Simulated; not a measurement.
A starting guess for TeMo:

```yaml
crystal:
  lattice:
    - [3.40794, 0.00000, 0.00000]
    - [0.00000, 3.40794, 0.00000]
    - [0.00000, 0.00000, 3.40794]
  atoms:
    - { symbol: Mo, position: [0.00000, 0.00000, 0.00000] }
    - { symbol: Te, position: [0.50000, 0.50000, 0.50000] }
```

### Question
What pressure does r²SCAN (plane waves, PAW) find here?

### Answer
-10.4 GPa.

### Question
Cell and atoms are relaxed under the start's symmetry. What changes?

### Answer
The volume shrinks by 7.3 % and the energy changes by -51 meV/atom; space group Pm-3m. Structure at the end of this first relaxation, on a coarse k-mesh:
```yaml
crystal:
  lattice:
    - [3.32256, 0.00000, 0.00000]
    - [0.00000, 3.32256, 0.00000]
    - [0.00000, 0.00000, 3.32256]
  atoms:
    - { symbol: Mo, position: [0.00000, 0.00000, 0.00000] }
    - { symbol: Te, position: [0.50000, 0.50000, 0.50000] }
```

The start of the workflow was typed in or built on a structure type; neither database checked (COD, Materials Project) lists it. Its standing as an ambient phase is unchecked. The r²SCAN relaxation kept the symmetry of its start; whether a distortion lowers the energy is not shown. The run is not spin-polarised. Its formation energy is positive at this level, so the cell may be metastable or incomplete. Scalar-relativistic: spin–orbit coupling is off unless named, which matters more the heavier the elements.

Potentials: the later of the program's two PAW sets.
